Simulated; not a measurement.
CmF₂ in the fluorite structure

The computed numbers are results of PBEsol, scalar-relativistic (collinear spin) in a plane-wave PAW code at 420 eV, Γ-centred 10×10×10 mesh, 0.05 eV Gaussian smearing; PAW files: the program's generated set soft_2.

```cif
data_structure
_symmetry_space_group_name_H-M 'Fm-3m'
_symmetry_Int_Tables_number 225
_cell_length_a 5.7253
_cell_length_b 5.7253
_cell_length_c 5.7253
_cell_angle_alpha 90.000
_cell_angle_beta 90.000
_cell_angle_gamma 90.000
_cell_volume 187.67
loop_
_atom_site_label
_atom_site_type_symbol
_atom_site_symmetry_multiplicity
_atom_site_Wyckoff_symbol
_atom_site_fract_x
_atom_site_fract_y
_atom_site_fract_z
_atom_site_occupancy
Cm1 Cm 4 a 0.00000 0.00000 0.00000 1
F1 F 8 c 0.25000 0.75000 0.75000 1
```

The start was a prototype's sites filled with these elements, not a measured cell.

Magnetic state: ferromagnetic, site spin moments Cm 6.01 μB.

The cell above was scaled in volume, its shape and atoms being fixed by the lattice's symmetry. Energies are counted from the cell above.

Cell and atoms are those of this level's equilibrium.

```json
{"V (Å³/atom)": "15.01", "ΔE (meV/atom)": "7.5", "P (GPa)": "4.1", "largest moment (μB)": "5.99"}
{"V (Å³/atom)": "15.33", "ΔE (meV/atom)": "?", "P (GPa)": "?", "largest moment (μB)": "?"}
{"V (Å³/atom)": "15.64", "ΔE (meV/atom)": "0.0", "P (GPa)": "0.0", "largest moment (μB)": "6.01"}
{"V (Å³/atom)": "15.95", "ΔE (meV/atom)": "1.7", "P (GPa)": "-1.7", "largest moment (μB)": "6.02"}
{"V (Å³/atom)": "16.26", "ΔE (meV/atom)": "6.3", "P (GPa)": "-3.0", "largest moment (μB)": "6.03"}
```

Q: Fill in the withheld row.

A: ΔE (meV/atom): 1.8, P (GPa): 1.9, largest moment (μB): 6.00.

Q: What do the points give for the equilibrium volume, the bulk modulus and its pressure derivative (third-order Birch–Murnaghan)?

A: V0 = 15.64 Å³/atom, B0 = 88 GPa, B0′ = 6.2.

B0·V0 = 88.1 GPa × 15.64 Å³ = 8.59 eV/atom sets the scale: near the minimum ΔE ≈ ½ B0 V0 x², with x = V/V0 − 1, and a pressure of 0.9 GPa squeezes the volume by about 1 %. At the ends of the curve: x = −4.0 % predicts 6.8 meV/atom and the run gives 7.5; x = +4.0 % predicts 6.9 meV/atom and the run gives 6.3. Compression costs more and expansion less than the parabola says, since the crystal stiffens as it shrinks; B0′ measures that.

For elements this heavy, spin–orbit coupling would shift levels and gaps; it isn't included here. Site moments are of spin, integrated over atomic spheres. No antiparallel order was tried.

The open shells may stand above their lowest state. The run is a metal.

Timing: 5 of the runs behind this (inputs of 3 atoms) took 3.2 to 6.1 s of wall time each (median 3.4 s), on 4 threads of Arm Neoverse V2. Launch command: `dft run input.yaml --threads 4 --pin off --max-ram 4096MiB --backend cpu --events-out ev --progress --plain --runs-dir out`. The hosts were shared, so the times are rough. The program was a development build.
